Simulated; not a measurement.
## AcTe, relaxed from a CuPt-type start to space group Fm-3m (read at 0.02 Å)

Level of theory: DFT, PBEsol, scalar-relativistic, no spin polarisation; plane waves to 600 eV with PAW datasets, Γ-centred 8×8×8 mesh, 0.05 eV Gaussian smearing. The datasets are the program's generated set soft_2.

```xyz
2
Lattice="2.3348 1.3480 3.8079 -2.3348 1.3480 3.8079 0.0000 -2.6960 3.8079" Properties=species:S:1:pos:R:3 pbc="T T T"
Ac    0.0000    0.0000    5.7119
Te    0.0000    0.0000    0.0000
```

The start was a prototype's sites filled with these elements, not a measured cell.

The cell has space group Fm-3m (read at 0.01 Å). In it the stress is -0.01, -0.01, 0.01, 0.00, 0.00, 0.00 GPa and the largest force component 0.000 eV/Å. Each change below starts from this cell, without further relaxation. Stress is in GPa, positive in compression, in the order xx, yy, zz, yz, xz, xy; energies are counted from the cell above and are free energies with the smearing's entropy, which match forces and stress in a metal.

What happens when atom 1 (Ac) is moved by 0.20 Å along x?

The energy changes by 114.6 meV per cell, and the force on it along the shift is -1.149 eV/Å (−F/u = 5.74 eV/Å²). Stress: 0.84, 0.46, 1.06, -0.83, 0.00, 0.00.
```tsv
atom	Fx (eV/Å)	Fy	Fz
Ac1	-1.149	0.000	0.000
Te2	1.149	0.000	0.000
```
In a harmonic crystal the energy would rise by −½F·u = ½ × 5.74 × 0.20² eV = 114.9 meV, which matches.

What stress follows from an engineering strain of 3 % in zz, atoms carried along?

-1.54, -1.54, -1.82, 0.00, 0.00, 0.00 GPa; the energy changes by 12.6 meV per cell.
The change of the stress over the strain gives a clamped-atom stiffness of about 61 GPa for this component, a secant value that lies under the elastic constant in tension and over it in compression, by several per cent for each per cent of strain.
In a harmonic crystal the energy would rise by V(½Cε² − σ₀ε), with σ₀ the stress of the unstrained cell, = 12.2 meV, close to the run's value; the rest has the sign of the anharmonic part, which a secant stiffness overstates.

For elements this heavy, spin–orbit coupling would shift levels and gaps; it isn't included here. The cell is a metal with an odd number of electrons, and spin polarisation wasn't tried.

Run times: 3 timed runs behind this (PBEsol single point; inputs of 2 atoms) took 3.5 to 22 s of wall time each, on 4 threads (processor not recorded). Launch command: `dft run input.yaml --threads 4 --pin off --max-ram 4096MiB --backend cpu --events-out ev --progress --plain --runs-dir out`. The program was a development build.
